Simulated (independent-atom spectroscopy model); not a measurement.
## YCu₆ClO₈: neutron scattering length density

Material: YCu₆ClO₈, density 5.245 g/cm³ (from a DFT-relaxed cell). Computed from tabulated neutron scattering lengths and cross sections; absorption goes as the wavelength, and magnetic scattering is left out.

Wavelength 10 Å.

- Scattering length density: 5.49 × 10⁻⁶ Å⁻²
- Critical q: 0.0166 Å⁻¹
- Absorption coefficient: 1.59 cm⁻¹
- Incoherent coefficient: 0.0436 cm⁻¹
- N × coherent cross section (no crystal structure): 0.488 cm⁻¹
- 1/e length, absorption and incoherent: 6.11 mm
- X-ray scattering length density at Cu Kα (rₑNΣf₁, Henke): 39.7 × 10⁻⁶ Å⁻²
